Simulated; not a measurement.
HfSiO₄ in space group I4_1/amd (No. 141; Hf on 4a, Si on 4b, O on 16h) at seven volumes, PBEsol in a plane-wave PAW code, shape and atoms relaxed at each. One row is withheld.

| V (Å³/atom) | P (GPa) | gap on the k-mesh (eV) |
|---|---|---|
| 9.806 | 26.70 | 5.84 |
| 10.129 | 16.27 | 5.69 |
| 10.452 | 7.44 | 5.54 |
| 10.775 | 0.00 | 5.39 |
| 11.099 | ? | ? |
| 11.422 | -11.32 | 5.09 |
| 11.745 | -15.43 | 4.94 |

Q: Fit the shown pressures and predict the withheld one.

A: Third-order Birch–Murnaghan: P = (3/2)B₀(x^(7/2) − x^(5/2))[1 + (3/4)(B′ − 4)(x − 1)] with x = (V₀/V)^(2/3). Least squares on the six rows gives V₀ = 10.777 Å³/atom, B₀ = 223.5 GPa, B′ = 5.00. At V = 11.099, x = 0.9806 and P = -6.11 GPa. The run itself gave -6.21 GPa.

Q: Do the same for the gap.

A: A parabola in y = ln(V/V₀) gives E_g = 5.39 + (-5.0)y + (-2)y² eV; at y = 0.0294 that is 5.24 eV. The run gave 5.24 eV.

The cell was relaxed with PBEsol under the symmetry of its start. No spin polarisation was allowed. Spin–orbit coupling is left out wherever it is not named.

Potentials: the earlier of the program's two PAW sets. The files were generated under PBE; for other functionals the program regenerates the frozen cores, and for LDA and PBEsol the local potential too.
